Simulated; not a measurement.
A starting guess for MgSe:

```xyz
2
Lattice="0.0000 2.6735 2.6735 2.6735 0.0000 2.6735 2.6735 2.6735 0.0000" Properties=species:S:1:pos:R:3 pbc="T T T"
Se     0.0000     0.0000     0.0000
Mg     2.6735     2.6735     2.6735
```

Problem. What pressure does PBE in a plane-wave PAW code find here?

Solution. 6.5 GPa.

Problem. Cell and atoms are relaxed under the start's symmetry. What changes?

Solution. The volume grows by 9.3 % and the energy changes by -33 meV/atom; space group Fm-3m. Structure at the end of this relaxation, on an 8×8×8 k-mesh:
```xyz
2
Lattice="0.0000 2.7542 2.7542 2.7542 0.0000 2.7542 2.7542 2.7542 0.0000" Properties=species:S:1:pos:R:3 pbc="T T T"
Se     0.0000     0.0000     0.0000
Mg     2.7542     2.7542     2.7542
```

The cell was relaxed with PBE under the symmetry of its start.

Potentials: the later of the program's two PAW sets.
